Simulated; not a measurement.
BAs (zinc blende, F-43m) under volume change, the unnamed program at the PBE level (PAW), scaled uniformly.

```tsv
V (Å³/atom)	E − E(relaxed) (meV/atom)	P (GPa)	gap on the k-mesh (eV)
12.652	54.3	15.06	1.11
13.069	22.9	9.25	1.14
13.486	5.4	4.28	1.17
13.903	0.0	0.01	1.20
14.320	4.8	-3.64	1.23
14.737	18.5	-6.77	1.26
15.154	39.7	-9.45	1.28
```

### Question
What does a third-order Birch–Murnaghan fit give for V₀, B₀ and B′?

### Answer
V₀ = 13.90 Å³/atom, B₀ = 131 GPa, B′ = 4.1.

### Question
How does the gap respond to pressure near equilibrium?

### Answer
dE_g/d ln V ≈ 1.0 eV, so dE_g/dP = −(dE_g/d ln V)/B₀ ≈ -7.5 meV/GPa (for the gap sampled on this mesh).

The cell was relaxed with PBE under the symmetry of its start. Spin–orbit coupling is left out wherever it is not named.

Potentials: the later of the program's two PAW sets.
